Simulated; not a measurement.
A starting guess for ZrO$_{2}$:

```xyz
3
Lattice="2.9984 0.0000 0.0000 -1.4992 2.5967 0.0000 0.0000 0.0000 4.8370" Properties=species:S:1:pos:R:3 pbc="T T T"
Zr     0.0000     0.0000     0.0000
O      0.0000     1.7311     1.2189
O      1.4992     0.8656     3.6181
```

### Question
What pressure and largest force component does plane-wave PAW r²SCAN find here?

### Answer
13.0 GPa and 2.85 eV/Å.

### Question
Cell and atoms are relaxed under the start's symmetry. What changes?

### Answer
The volume grows by 18.4 % and the energy changes by -453 meV/atom; space group P-3m1. Structure at the end of this first relaxation, on a coarse k-mesh:
```xyz
3
Lattice="3.2673 0.0000 0.0000 -1.6336 2.8296 0.0000 0.0000 0.0000 4.8241" Properties=species:S:1:pos:R:3 pbc="T T T"
Zr     0.0000     0.0000     0.0000
O      0.0000     1.8864     0.9545
O      1.6336     0.9432     3.8696
```

A made-up cell: these elements were put on the sites of a structure type; neither database checked (COD, Materials Project) lists it. It is not the phase usual at ambient conditions (space group No. 14). The cell was relaxed with r²SCAN under the symmetry of its start; whether a distortion lowers the energy is not shown. No spin polarisation was allowed. A crystal of weakly bound layers computed without a dispersion correction: the cell and the soft elastic constants depend strongly on that.

Potentials: the later of the program's two PAW sets.
